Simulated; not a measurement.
MgS (rock salt, Fm-3m), DFT-PBEsol with PAW potentials: ε∞ = 5.53, cell volume 34.78 Å³. Infrared-active transverse modes:

```
ω_TO (cm⁻¹)  oscillator strength S_xx (e²/amu)
-----------  ---------------------------------
242.7                                   0.3859
```

Task: Compute the static dielectric constant.

Result: Each mode adds (4.921e7/V) S/ω²: 9.27. So ε0 = 14.8.

Task: What LO frequency does the Lyddane–Sachs–Teller relation give?

Result: ω_LO = ω_TO √(ε0/ε∞) = 397 cm⁻¹.

The PBEsol relaxation kept the symmetry of its start; phonons on a q-mesh show no instability.

Potentials: the earlier of the program's two PAW sets. The files were generated under PBE; for other functionals the program regenerates the frozen cores, and for LDA and PBEsol the local potential too.
